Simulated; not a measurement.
Mo₃Os (Cu3Au type, Pm-3m), PBEsol (plane waves, PAW), all energies at zero smearing, with the estimated change up to a 700 eV cutoff added, with one set of potentials and settings (totals compare only within such a set). Cell of 4 atoms (3 Mo, 1 Os): -25943.976 eV.

| element | reference phase | E (eV/atom) |
|---|---|---|
| Mo | Im-3m, 1 atoms in the cell | -4897.5018 |
| Os | P6_3/mmc, 2 atoms in the cell | -11252.3295 |

Formation energy per atom, worked out: (-25943.976 − 3×(-4897.5018) − 1×(-11252.3295))/4 = 0.215 eV/atom (21 kJ per mol of atoms), at 0 K, without zero-point energy or fitted corrections.

The cell is a constructed one: a structure type filled with these elements; neither database checked (COD, Materials Project) lists it. COD files the formula under space group No. 223. Whether it is the stable phase at ambient conditions was not checked. The cell was relaxed with PBEsol under the symmetry of its start; its stability against distortions is not shown here. The run is not spin-polarised. The references are the lowest solids computed at this level, not always the standard phases. Scalar-relativistic: spin–orbit coupling is off unless named, which matters more the heavier the elements.

Potentials: the earlier of the program's two PAW sets. The files were generated under PBE; for other functionals the program regenerates the frozen cores, and for LDA and PBEsol the local potential too.
